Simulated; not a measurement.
BN:
```cif
data_BN
_chemical_formula_sum 'B1 N1'
_space_group_name_H-M_alt 'P 1'
_space_group_IT_number 1
_cell_length_a 3.59299
_cell_length_b 3.59299
_cell_length_c 3.59299
_cell_angle_alpha 40.677
_cell_angle_beta 40.677
_cell_angle_gamma 40.677
loop_
_space_group_symop_operation_xyz
  'x, y, z'
loop_
_atom_site_label
_atom_site_type_symbol
_atom_site_fract_x
_atom_site_fract_y
_atom_site_fract_z
_atom_site_occupancy
B1 B 0.99967 0.99967 0.99967 1
N1 N 0.33276 0.33276 0.33276 1
```

Relaxed with r²SCAN+D4.

**Question.** Decompose the optical modes at the zone centre into irreducible representations, and say which are infrared and Raman allowed.

**Answer.** Point group 3m: Γ_opt = A1 + E. Infrared: A1, E. Raman: A1, E.

**Question.** Assign frequencies (DFPT, r²SCAN+D4 in a plane-wave PAW code; without the LO–TO term).

**Answer.** A1 771, E 1376 cm⁻¹.

Space group R3m. The first step of the workflow began from a Materials Project structure, measured or hypothetical; the Crystallography Open Database copy checked does not list it. It is not the phase usual at ambient conditions (space group No. 186, 194, 216). The r²SCAN+D4 relaxation kept the symmetry of its start; whether a distortion lowers the energy is not shown.

Potentials: the earlier of the program's two PAW sets. The files were generated under PBE; for other functionals the program regenerates the frozen cores, and for LDA and PBEsol the local potential too.
